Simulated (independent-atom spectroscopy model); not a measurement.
Peak areas are calculated for a homogeneous solid (computed cross sections, dipole angular factors, TPP-2M paths, tabulated binding energies of the elements, no chemical shifts). The TPP-2M gap parameter is set to 0, which shortens the paths if the solid is an insulator. Listed are full shells bound by more than 14 eV, with kinetic energy above 150 eV and area above 1 % of the strongest (a doublet is listed only if both partners pass the cuts on binding and kinetic energy, and then whole if its stronger partner passes 1 %); Auger lines and the 2s levels of N, O and F are left out, and shallow levels are bands in real solids. Conditions: photon energy 1486.7 eV, 54.7° between source and analyser; density 5.288 g/cm³.

**Question.** Which composition gives this spectrum?

```csv
binding energy (eV),relative intensity
49.3,2.0
88.6,3.4
88.6,22.1
91.4,11.5
139.8,12.1
1021.8,100.0
1044.9,49.9
1196.2,23.1
1303.0,17.5
```

In this model the signal per atom, relative to the largest, is 0.350 for the peak at 1303.0, 1.00 for the peak at 1021.8.

A. MgZn₅
B. Mg₅Zn
C. MgZn₃
D. MgZn₂

**Answer.** D. Assignments: 49.3 Mg 2p, 88.6 Mg 2s, 88.6 Zn 3p3/2, 91.4 Zn 3p1/2, 139.8 Zn 3s, 1021.8 Zn 2p3/2, 1044.9 Zn 2p1/2, 1196.2 Zn 2s, 1303.0 Mg 1s. Intensity over signal per atom gives Mg 17.5/0.350 ≈ 50, Zn 100.0/1.00 ≈ 100, in the ratio 1 : 2.
